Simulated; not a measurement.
The relaxed structure here is a generated cell of SnSe: the first start was made by placing the elements on the sites of a structure type, and the end was not matched to a known phase here, so it may be hypothetical. Known forms of SnSe include space group No. 62.

The end point of a relaxation of SnSe. These are PBEsol (plane waves to 420 eV, PAW, scalar-relativistic) values and carry that method's errors.

```
CELL_PARAMETERS angstrom
      5.99397     0.00000     0.00000
      0.00000     4.01531     0.00000
      0.00000     0.00000     4.37055
ATOMIC_POSITIONS crystal
  Sn 0.75000 0.00000 0.97388
  Sn 0.25000 0.00000 0.02612
  Se 0.75000 0.50000 0.54973
  Se 0.25000 0.50000 0.45027
```

Determine the symmetry and give the standard cell with its independent sites.

Space group Pmma (No. 51); a = 5.9940 Å, b = 4.0153 Å, c = 4.3706 Å, α = 90.00°, β = 90.00°, γ = 90.00°

```tsv
atom	site	symmetry	x	y	z
Sn	2e	mm2	0.2500	0.0000	0.0261
Se	2f	mm2	0.2500	0.5000	0.4503
```

Give the shortest distances between elements (the closest pairs, up to four, under 3.6 Å).

Se–Sn 2.73 Å; Sn–Sn 3.01 Å; Se–Se 3.03 Å.

```json
{
 "volume_per_atom": "26.30 Å³",
 "density": "6.24 g/cm³",
 "band_gap": "zero (metallic)",
 "Density of states at the Fermi level": "about 0.19 states/eV/atom (0.05 eV Fermi–Dirac broadening, 8×12×11 k-mesh)"
}
```

No spin polarisation in the result.

The run could not lose the symmetry of its start: the end is stationary, and may be a saddle point rather than a minimum.

It was reached from a disturbed copy of a P4/mmm (No. 123) cell, against which it lies -0.02 eV/atom.
